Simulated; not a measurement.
Sn$_{3}$Ge:
```
CELL_PARAMETERS angstrom
      4.47242     0.00000     0.00000
      0.00000     4.47242     0.00000
      0.00000     0.00000     6.34671
ATOMIC_POSITIONS crystal
  Ge 0.00000 0.00000 0.00000
  Sn 0.50000 0.00000 0.23377
  Sn 0.50000 0.50000 0.50000
  Sn 0.00000 0.50000 0.76623
```

Relaxed with PBEsol. Special points in fractions of this cell's reciprocal vectors: Γ (0.000, 0.000, 0.000); X (0.000, 0.500, 0.000); M (0.500, 0.500, 0.000); Z (0.000, 0.000, 0.500); R (0.000, 0.500, 0.500); A (0.500, 0.500, 0.500).

### Question
List the band energies nearest the Fermi level at these points for the unnamed program at the PBEsol with spin–orbit coupling level (PAW).

### Answer
In eV from the Fermi level; about four levels below and three above (degenerate sets whole), none deeper than 8.9 eV; points with the same levels are listed once.

```json
[
 {"k": "Γ", "below": "-0.81 -0.81 -0.17 -0.17", "above": "0.40 0.40 0.44 0.44"},
 {"k": "X", "below": "-1.39 -1.39 -0.78 -0.78", "above": "1.25 1.25 2.12 2.12"},
 {"k": "M", "below": "-2.35 -2.35 -2.29 -2.29", "above": "0.67 0.67 0.93 0.93"},
 {"k": "Z", "below": "-1.22 -1.22 -1.18 -1.18", "above": "1.00 1.00 1.01 1.01"},
 {"k": "R", "below": "-0.58 -0.58 -0.29 -0.29", "above": "0.34 0.34 3.22 3.22"},
 {"k": "A", "below": "-2.95 -2.95 -2.93 -2.93", "above": "3.40 3.40 3.44 3.44"}
]
```

Space group P-4m2. The start of the workflow was typed in or built on a structure type; neither database checked (COD, Materials Project) lists it. Whether it is the stable phase at ambient conditions was not checked. The cell was relaxed with PBEsol under the symmetry of its start; of distortions, only those at the zone centre were tested.

Potentials: the earlier of the program's two PAW sets. The files were generated under PBE; for other functionals the program regenerates the frozen cores, and for LDA and PBEsol the local potential too.
